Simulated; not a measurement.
Is this SnAs structure a true minimum?

The cell was found from a structure generator's guess, not taken from experiment.

Method: DFT PBE, scalar-relativistic, plane waves, PAW. Plane waves to 420 eV, a k mesh through Γ of 12×12×8 on the computed 4-atom cell and Gaussian smearing (0.10 eV); no spin polarisation.

The cell below (4 atoms, space group P6_3/mmc (No. 194)) is relaxed within its symmetry.

```cif
data_structure
_symmetry_space_group_name_H-M 'P 1'
_symmetry_Int_Tables_number 1
_cell_length_a 4.8659
_cell_length_b 4.8659
_cell_length_c 5.7657
_cell_angle_alpha 90.000
_cell_angle_beta 90.000
_cell_angle_gamma 120.000
_cell_volume 118.23
loop_
_atom_site_label
_atom_site_type_symbol
_atom_site_fract_x
_atom_site_fract_y
_atom_site_fract_z
_atom_site_occupancy
Sn1 Sn 0.33333 0.66667 0.75000 1
Sn2 Sn 0.66667 0.33333 0.25000 1
As1 As 0.33333 0.66667 0.25000 1
As2 As 0.66667 0.33333 0.75000 1
```

For the test a repeat of it with 8 atoms (edges 4.87, 4.87, 11.53 Å) was strained at random (σ = 1.5 % a component), the atoms were moved at random (σ = 0.10 Å), and all was relaxed again on a coarse 6×6×2 mesh (in the run’s order of axes) with 0.20 eV smearing, with no symmetry imposed.

Task: Is the structure stable against such a distortion?

Result: It returns, within 2 meV/atom of the unmoved cell on that mesh and with the same symmetry when read at 0.1 Å (P2_1/m at 0.01 Å, so small strains and shifts remain). So it is stable against the distortions that fit this cell and that this random move excites. Modes that don't fit the cell aren't tested. Another cell of SnAs relaxed alike, in Fm-3m (a cell as deposited in COD), lies 52 meV/atom lower, so this cell isn't the stable form at this level.

Wall times, where recorded: PBE single point (8 atoms), 11 s; PBE cell relaxation (3 runs, 2 to 8 atoms), 27 s to 5.6 min each. They ran on one thread of Arm Neoverse V2. Launch command: `dft run input.yaml --threads 1 --pin off --max-ram 2560MiB --backend cpu --events-out ev --progress --plain --runs-dir out`. The times give a sense of scale, and aren't a controlled comparison. The hosts were shared with other jobs. The program was a development build.
